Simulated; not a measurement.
Consider the following.

FeCo:
```xyz
4
Lattice="0.0000 2.7947 2.7947 2.7947 0.0000 2.7947 2.7947 2.7947 0.0000" Properties=species:S:1:pos:R:3 pbc="T T T"
Fe     1.3973     1.3973     1.3973
Fe     0.0000     0.0000     0.0000
Co     2.7947     2.7947     2.7947
Co     4.1920     4.1920     4.1920
```
Starting moments (μB, in the order of the atoms Fe Fe Co Co): 2.6 2.6 1.8 1.8.

This is the PBEsol-relaxed structure.

Problem. All from plane-wave PAW PBEsol, unless another level is named. Give the formation energy from the elements (no fitted shifts).

Solution. 0.028 eV/atom.

Problem. Predict the density of states at the Fermi level.

Solution. 1.1 states/eV per atom (mean over ±0.08 eV).

Space group Fd-3m. A made-up cell: these elements were put on the sites of a structure type; neither database checked (COD, Materials Project) lists it. It is not the phase usual at ambient conditions (space group No. 221). Symmetry was held in the PBEsol relaxation; whether a distortion lowers the energy is not shown. The final state is ferromagnetic, chosen from 5 collinear starts compared on coarse meshes (ties went to the first, and starts can fall back to one state), not a proven ground state. The references are the lowest solids computed at this level, not always the standard phases.

Potentials: the earlier of the program's two PAW sets. The files were generated under PBE; for other functionals the program regenerates the frozen cores, and for LDA and PBEsol the local potential too.
